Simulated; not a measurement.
Ga₂O₃:
```
CELL_PARAMETERS angstrom
      2.99335     0.00000     0.00000
     -1.49668     2.59232     0.00000
      0.00000     0.00000     6.96967
ATOMIC_POSITIONS crystal
  Ga 0.33333 0.66667 0.20015
  Ga 0.66667 0.33333 0.79985
  O  0.00000 0.00000 0.00000
  O  0.33333 0.66667 0.69502
  O  0.66667 0.33333 0.30498
```

The unnamed program at the PBEsol level (PAW) gives a gap of 2.47 eV without spin–orbit coupling, maximum at Γ, minimum at Γ.

What happens when spin–orbit coupling is switched on?

The gap stays essentially unchanged, to 2.47 eV; maximum at Γ, minimum at Γ.

Give the electron effective mass with spin–orbit coupling.

0.27, 0.27, 0.33 mₑ (principal values).

Give the hole effective mass with spin–orbit coupling.

0.31 along z (mₑ).

Space group P-3m1 (La2O3 or Ni2Al3 type). The cell is a constructed one: a structure type filled with these elements; neither database checked (COD, Materials Project) lists it. It is not the phase usual at ambient conditions (space group No. 12, 167). Symmetry was held in the PBEsol relaxation. At this level the phase is dynamically unstable (imaginary phonons).

Potentials: the earlier of the program's two PAW sets. The files were generated under PBE; for other functionals the program regenerates the frozen cores, and for LDA and PBEsol the local potential too.
